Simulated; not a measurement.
TlBr (CsCl type)

```xyz
4
Lattice="8.1064 0.0000 0.0000 0.0000 4.0532 0.0000 0.0000 0.0000 4.0532" Properties=species:S:1:pos:R:3 pbc="T T T"
Tl     0.0000     0.0000     0.0000
Tl     4.0532     0.0000     0.0000
Br     2.0266     2.0266     2.0266
Br     6.0798     2.0266     2.0266
```

A phonon eigenvector at X = (0.5, 0.0, 0.0) is frozen into this cell: atom i moves by Q times the vector below, so Q is the largest atomic displacement, in Å. The cell is held. (q is in reciprocal vectors of the primitive cell; the cell shown is doubled to hold the pattern.)

```csv
atom,x,y,z
Br3,1.000,0.000,0.000
Br4,-1.000,0.000,0.000
```

Atoms not listed stay in place.

Level of theory: PBE (plane waves to 420 eV, PAW, scalar-relativistic). k mesh 4×8×8 (Γ-centred), Fermi-Dirac smearing 0.05 eV. E stands for the smeared free energy. Spin-orbit coupling is left out, though Tl is heavy. TlBr was relaxed with its symmetry unable to fall. ΔE is measured from the undisplaced structure.

```tsv
Q (Å)	ΔE (meV/cell)
-0.180	92.7
-0.150	withheld
-0.120	40.8
-0.090	22.9
-0.060	10.1
-0.030	2.5
0.000	0.0
0.030	2.5
0.060	10.1
0.090	22.9
0.120	40.8
0.150	withheld
0.180	92.7
```

Fit an even polynomial form (powers 2, 4) to the given rows and predict ΔE at Q = 0.150.

Least squares on the 11 given rows: ΔE = (2811)·Q² + (1539)·Q⁴, in meV/cell with Q in Å; root-mean-square residual 0.03 meV/cell. At 0.150 the fit gives 64.0 meV/cell; the calculation gives 64.0 meV/cell, the same to the digits shown. The quadratic term alone would give 63.2 meV/cell.

(For displaced atoms, the force is minus the slope of the energy, and its curvature is a force constant, which sets phonon frequencies.)
